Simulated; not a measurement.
ZrTa:
```yaml
crystal:
  lattice:
    - [2.84895, 0.00000, 0.00000]
    - [0.00000, 2.84895, 0.00000]
    - [0.00000, 0.00000, 4.85723]
  atoms:
    - { symbol: Ta, position: [0.00000, 0.00000, 0.00000] }
    - { symbol: Zr, position: [0.50000, 0.50000, 0.50000] }
```

Relaxed with PBEsol. Special points in fractions of this cell's reciprocal vectors: Γ (0.000, 0.000, 0.000); X (0.000, 0.500, 0.000); M (0.500, 0.500, 0.000); Z (0.000, 0.000, 0.500); R (0.000, 0.500, 0.500); A (0.500, 0.500, 0.500).

Task: List the band energies nearest the Fermi level at these points for PBEsol (plane waves, PAW).

Result: In eV from the Fermi level; about four levels below and three above (degenerate sets whole), none deeper than 8.9 eV; points with the same levels are listed once.

| k | below | above |
|---|---|---|
| Γ | -6.90 -3.69 -2.62 -0.50 | 1.58 1.74 1.90 1.90 |
| X | -1.52 -1.41 -0.42 -0.22 | 2.29 2.93 3.89 |
| M | -3.80 -3.75 -2.70 -2.70 | 4.57 4.57 4.89 |
| Z | -3.87 -1.98 -1.42 -0.25 | 0.16 3.26 3.26 |
| R | -4.17 -3.36 -0.67 -0.07 | 1.10 1.75 1.76 |
| A | -0.67 -0.67 -0.42 -0.42 | 1.47 2.75 7.70 |

Space group P4/mmm (L1₀ or tetragonal B2). The start of the workflow was typed in or built on a structure type; neither database checked (COD, Materials Project) lists it. Whether it is the stable phase at ambient conditions was not checked. Symmetry was held in the PBEsol relaxation. At this level the phase is mechanically unstable. The run is not spin-polarised. Its formation energy is positive at this level, so the cell may be metastable or incomplete. Scalar-relativistic: spin–orbit coupling is off unless named, which matters more the heavier the elements.

Potentials: the earlier of the program's two PAW sets. The files were generated under PBE; for other functionals the program regenerates the frozen cores, and for LDA and PBEsol the local potential too.
